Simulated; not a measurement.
ZrO₂:
```cif
data_O8Zr4
_chemical_formula_sum 'Zr4 O8'
_space_group_name_H-M_alt 'Pca21'
_space_group_IT_number 29
_space_group_name_Hall 'P 2c -2ac'
_cell_length_a 5.32449
_cell_length_b 5.09835
_cell_length_c 5.12774
_cell_angle_alpha 90.000
_cell_angle_beta 90.000
_cell_angle_gamma 90.000
loop_
_atom_site_label
_atom_site_type_symbol
_atom_site_symmetry_multiplicity
_atom_site_Wyckoff_symbol
_atom_site_fract_x
_atom_site_fract_y
_atom_site_fract_z
_atom_site_occupancy
Zr1 Zr 4 a 0.46954 0.73430 0.24998 1
O1 O 4 a 0.27441 0.46561 0.00163 1
O2 O 4 a 0.63561 0.06484 0.10440 1
```

Relaxed at zero pressure with PBE in a plane-wave PAW code.

Q: The volume is lowered by 3 % and shape and atoms relax at that volume. What pressure results, and how do the axes share the change?

A: 6.1 GPa; a -1.1 %, b -0.9 %, c -1.0 %; the energy rises by 6 meV/atom.

Q: The gap sampled on the k-mesh is 3.87 eV before. And after?

A: 3.91 eV.

Q: Give the new structure.

A: 
Space group Pca2₁ (No. 29); a = 5.266 Å, b = 5.053 Å, c = 5.074 Å, α = 90.00°, β = 90.00°, γ = 90.00°

```tsv
atom	site	symmetry	x	y	z
Zr	4a	1	0.4689	0.7327	0.2463
O	4a	1	0.2329	0.4604	0.4986
O	4a	1	0.6310	0.0718	0.1112
```

The phase is kept; no other phase was compared at this pressure.

Space group Pca2_1. Symmetry was held in the PBE relaxation. No spin polarisation was allowed. Scalar-relativistic: spin–orbit coupling is off unless named, which matters more the heavier the elements.

Potentials: the earlier of the program's two PAW sets.
